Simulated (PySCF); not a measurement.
A molecule has these computed properties:

| Property | Result |
|---|---|
| orbital gap (ωB97X/def2-TZVP, PySCF; gas phase, geometry PBE-D3(BJ)/def2-SVP) | 12.25 eV |
| dipole moment (PBE/def2-TZVP, PySCF; gas phase, geometry PBE-D3(BJ)/def2-SVP) | 2.69 D |
| dipole moment (ωB97X/def2-TZVP, PySCF; gas phase, geometry PBE-D3(BJ)/def2-SVP) | 2.83 D |
| highest occupied level (ωB97X/def2-TZVP, PySCF; gas phase, geometry PBE-D3(BJ)/def2-SVP) | -10.22 eV |
| highest occupied level (PBE/def2-TZVP, PySCF; gas phase, geometry PBE-D3(BJ)/def2-SVP) | -6.61 eV |
| mean static polarisability (PBE/def2-TZVP, PySCF; gas phase, geometry PBE-D3(BJ)/def2-SVP) | 78.2 bohr³ |
| orbital gap (PBE/def2-TZVP, PySCF; gas phase, geometry PBE-D3(BJ)/def2-SVP) | 5.66 eV |
| mean static polarisability (ωB97X/def2-TZVP, PySCF; gas phase, geometry PBE-D3(BJ)/def2-SVP) | 74.9 bohr³ |

Task: Identify it.
(A) C2H7BrGe (SMILES [CH3][GeH]([CH3])[Br])
(B) C4H5ClSi (SMILES ClC1=C[SiH2]C=C1)
(C) C2H7GeN (SMILES C=[CH][GeH2][NH2])
(D) C3H9AlS (SMILES C[S][Al]([CH3])[CH3])

Result: A, C2H7BrGe (SMILES [CH3][GeH]([CH3])[Br]). The others differ: C3H9AlS (SMILES C[S][Al]([CH3])[CH3]) has orbital gap 4.54 eV (PBE/def2-TZVP, PySCF) and highest occupied level -5.69 eV (PBE/def2-TZVP, PySCF); C2H7GeN (SMILES C=[CH][GeH2][NH2]) has orbital gap 4.34 eV (PBE/def2-TZVP, PySCF; gas phase, geometry PBE0-D3(BJ)/def2-SVP) and highest occupied level -5.74 eV (PBE/def2-TZVP, PySCF; gas phase, geometry PBE0-D3(BJ)/def2-SVP); C4H5ClSi (SMILES ClC1=C[SiH2]C=C1) has dipole moment 1.07 D (PBE/def2-TZVP, PySCF; gas phase, geometry r2SCAN-D4/def2-SVP) and orbital gap 3.20 eV (PBE/def2-TZVP, PySCF; gas phase, geometry r2SCAN-D4/def2-SVP).
